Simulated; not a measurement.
CrCuO2 (delafossite type, space group R-3m)

```xyz
4
Lattice="1.4821 0.8557 5.6402 -1.4821 0.8557 5.6402 0.0000 -1.7114 5.6402" Properties=species:S:1:pos:R:3 pbc="T T T"
Cu     0.0000     0.0000     0.0000
Cr     0.0000     0.0000     8.4603
O      0.0000     0.0000     1.8295
O      0.0000     0.0000    15.0912
```

In each cell atom 3 (O, nearest neighbour Cu at 1.829 Å; its periodic images, 3.0 Å or more away, move with it) moves by s·(0.707, 0.707, 0.000) (along Cartesian [110]), the rest being held.

These are PBEsol (plane waves to 420 eV, PAW, scalar-relativistic) values and carry that method's errors. k mesh 10×10×10 (Γ-centred), Fermi-Dirac smearing 0.05 eV. E stands for the smeared free energy. As the smearing reaches across the gap at some points, energies and forces of such displacements shift with the k mesh and the smearing. CrCuO2 is run spin-polarised and with no Hubbard U. CrCuO2 was relaxed with its symmetry unable to fall. Relaxed CrCuO2 ends ferromagnetic. The PAW data are the program's earlier set. The magnetic order is the one the run started from; other orders were not tried. The zero of ΔE is the undisplaced structure. The last digit holds for this mesh only.

```csv
s (Å),ΔE (meV/cell)
-0.550,2274.9
-0.440,1368.0
-0.330,719.5
-0.220,299.3
-0.110,70.3
0.000,0.0
0.110,62.9
0.220,withheld
0.330,509.3
0.440,851.0
0.550,1235.0
```

Problem. Fit a polynomial form (powers 2, 3, 4) to the given rows and predict ΔE at s = 0.220.

Solution. Least squares on the 10 given rows: ΔE = (5564)·s² + (-3099)·s³ + (793.4)·s⁴, in meV/cell with s in Å; root-mean-square residual 4.67 meV/cell. At 0.220 the fit gives 238.2 meV/cell; the calculation gives 239.0 meV/cell, so the interpolation is off by -0.8 (-0.3 %). The quadratic term alone would give 269.3 meV/cell.

(A displaced cell: forces are minus the slopes of the energy, force constants its curvatures, and phonons follow from these.)
